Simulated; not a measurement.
The calculation used DFT PBE, scalar-relativistic, plane waves, PAW. Settings: cutoff 420 eV, Γ-centred meshes spaced at most about 0.3 Å⁻¹, and about 0.25 Å⁻¹ or finer for metals (2π included), Gaussian smearing. No spin polarisation.

Each guess is relaxed in cell and atoms at zero pressure, on a coarse mesh first where it starts far from rest and then on a converged one. The steps can't lower the symmetry of the start, but it can rise. Energies are static (0 K, no zero-point motion).

Two unrelaxed guesses for TlBiO4:

A.

Space group R-3m:H (No. 166). a = 4.034 Å, b = 4.034 Å, c = 19.778 Å, α = 90.00°, β = 90.00°, γ = 120.00°
```tsv
atom	site	symmetry	x	y	z
Tl	3b	-3m	0.3333	0.6667	0.1667
Bi	3a	-3m	0.0000	0.0000	0.0000
O	6c	3m	0.3333	0.6667	0.0397
O	6c	3m	0.6667	0.3333	0.2102
```

B.

Space group F-43m (No. 216). a = 7.098 Å, b = 7.098 Å, c = 7.098 Å, α = 90.00°, β = 90.00°, γ = 90.00°
```
atom  site  symmetry       x       y       z
  Tl    4c      -43m  0.2500  0.2500  0.2500
  Bi    4a      -43m  0.0000  0.0000  0.0000
   O   16e       .3m  0.8753  0.3753  0.1247
```

**Question.** Do they relax into the same structure? If not, which is lower?

**Answer.** No. A ends lower, by 1.37 eV/atom. A: R-3m at 15.5 Å³/atom → R-3m at 13.3 Å³/atom; B: F-43m at 14.9 Å³/atom → F-43m at 13.4 Å³/atom. Counting O atoms around Bi and Tl (those within 1.25 times the shortest such distance or 1.15 times the sum of covalent radii, 1.27 where that leaves under three; the shortest distance is added where it exceeds 1.18 times the sum of covalent radii), the end of A has Tl 8, Bi 8 and the end of B has Tl 12 from 2.8 Å, Bi 12 from 2.8 Å. End of A. Conventional cell: a = 3.872 Å, c = 18.407 Å. Tl is surrounded by 8 O at 2.40–2.48 Å; Bi is surrounded by 8 O at 2.18–2.31 Å; around O on its first site lie 3 Bi at 2.31 Å, 1 Tl at 2.48 Å, 3 O at 2.53 Å and 3 O at 2.75 Å; 1 more site not described. End of B. Conventional cell: a = 6.851 Å. Tl is surrounded by 12 O at 2.84 Å and 4 Bi at 2.97 Å; around Bi lie 12 O at 2.84 Å and 4 Tl at 2.97 Å; O is surrounded by 6 O at 2.42–2.43 Å, 3 Bi at 2.84 Å and 3 Tl at 2.84 Å.

Ends held by symmetry can be saddle points. These runs have no spin–orbit coupling, which can matter for Bi and Tl.
